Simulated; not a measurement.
**PaS (antiNiAs structure)**

The computed numbers are results of LDA, scalar-relativistic (collinear spin) in a plane-wave PAW code at 420 eV, Γ-centred 10×10×6 mesh, 0.05 eV Gaussian smearing; PAW files: the program's generated set soft_2.

```
CELL_PARAMETERS angstrom
3.59443 0.00000 0.00000
-1.79722 3.11287 0.00000
0.00000 0.00000 7.08165
ATOMIC_POSITIONS crystal
Pa 0.33333 0.66667 0.25000
Pa 0.66667 0.33333 0.75000
S 0.00000 0.00000 0.00000
S 0.00000 0.00000 0.50000
```

This is a trial structure: such lanthanide and actinide compounds mostly take the rock-salt structure.

Magnetic state: non-magnetic, site spin moments none.

The cell above was scaled in volume, and shape and atoms were relaxed at each volume within its symmetry. Energies are counted from the cell above.

The cell is relaxed to zero pressure at this level.

| V (Å³/atom) | ΔE (meV/atom) | P (GPa) |
| --- | --- | --- |
| 19.02 | 14.4 | 6.1 |
| 19.41 | 3.3 | 2.9 |
| 19.81 | 0.0 | 0.0 |
| 20.21 | ? | ? |
| 20.60 | 13.4 | -5.1 |

Task: Fill in the withheld row.

Result: ΔE (meV/atom): 3.5, P (GPa): -2.7.

Task: What do the points give for the equilibrium volume, the bulk modulus and its pressure derivative (third-order Birch–Murnaghan)?

Result: V0 = 19.80 Å³/atom, B0 = 140 GPa, B0′ = 4.2.

B0·V0 = 140.2 GPa × 19.80 Å³ = 17.32 eV/atom sets the scale: near the minimum ΔE ≈ ½ B0 V0 x², with x = V/V0 − 1, and a pressure of 1.4 GPa squeezes the volume by about 1 %. At the ends of the curve: x = −3.9 % predicts 13.4 meV/atom and the run gives 14.4; x = +4.1 % predicts 14.3 meV/atom and the run gives 13.4. The lopsidedness is anharmonic: atoms resist being pushed together more than being pulled apart.

No spin–orbit coupling, a notable omission for heavy elements. The run wasn't fully tested for a lower electronic state. The starting moments died out; a magnetic state reached from other starts isn't excluded. The run is a metal.

Timing: 5 of the runs behind this (inputs of 4 atoms) needed 36 to 43 s of wall time each (median 38 s), on 4 threads (processor not recorded). Launch command: `dft run input.yaml --threads 4 --pin off --max-ram 4096MiB --backend cpu --events-out ev --progress --plain --runs-dir out`. The program was a development build.
